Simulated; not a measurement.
Mo2TiC2O2:
```xyz
7
Lattice="2.9413 0.0000 0.0000 -1.4706 2.5472 0.0000 0.0000 0.0000 41.0000" Properties=species:S:1:pos:R:3 pbc="T T F"
O      1.4706     0.8491    16.7090
Mo     0.0000     1.6981    17.9066
C      1.4706     0.8491    19.2029
Ti     0.0000     0.0000    20.5000
C      0.0000     1.6981    21.7971
Mo     1.4706     0.8491    23.0934
O      0.0000     1.6981    24.2910
```
The layer is periodic in x and y and isolated along z.

Relaxed with PBE.

Decompose the optical modes at Γ and say which are infrared and Raman allowed.

Point group -3m: 3A1g + 3A2u + 3Eg + 3Eu. Infrared: A2u, Eu. Raman: A1g, Eg.

Assign frequencies (DFPT, the unnamed program at the PBE level (PAW)).

Eg 98, A1g 167, Eu 170, A2u 361, Eg 435, Eu 437, Eu 625, A2u 643, A1g 643, Eg 651, A2u 738, A1g 764 cm⁻¹.

Space group P-3m1 (ordered double-metal MXene-type). The layer was typed in or built on a layer type; whether it exists free-standing was not checked. The PBE relaxation kept the symmetry of its start; its stability against distortions is not shown here. No spin polarisation was allowed. No Hubbard U is applied. Without spin polarisation and U, an open-shell compound can come out a false metal. As this level gives no gap, phonon frequencies hold no LO–TO term and depend on the k-mesh and smearing (Fermi–Dirac, 0.1 eV here).

Potentials: the later of the program's two PAW sets.
